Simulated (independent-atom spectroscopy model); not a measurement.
## NdGe₂Pd₂: photon attenuation

Material: NdGe₂Pd₂, density 8.82 g/cm³ (from a DFT-relaxed cell). Calculated by the mixture rule from the Elam, Ravel and Sieber tables (narrow beam).

| hν (keV) | μ/ρ (cm²/g) | half-value layer (mm) | photo (%) | coherent (%) | incoherent (%) |
| --- | --- | --- | --- | --- | --- |
| 1.95 | 2291 | 0.000343 | 99.7 | 0.3 | 0.0 |
| 10 | 123.9 | 0.00634 | 98.0 | 2.0 | 0.1 |
| 15 | 64.95 | 0.0121 | 97.4 | 2.4 | 0.1 |
| 23.6 | 19.17 | 0.0410 | 94.9 | 4.6 | 0.5 |
| 59.54 | 5.958 | 0.132 | 94.4 | 3.7 | 2.0 |
| 100 | 1.516 | 0.519 | 86.5 | 5.9 | 7.6 |
| 150 | 0.5623 | 1.40 | 73.1 | 7.7 | 19.2 |
| 259 | 0.1964 | 4.00 | 44.3 | 8.0 | 47.7 |
| 356 | 0.1291 | 6.09 | 28.2 | 6.6 | 65.2 |
| 511 | 0.09193 | 8.55 | 15.5 | 4.6 | 79.8 |
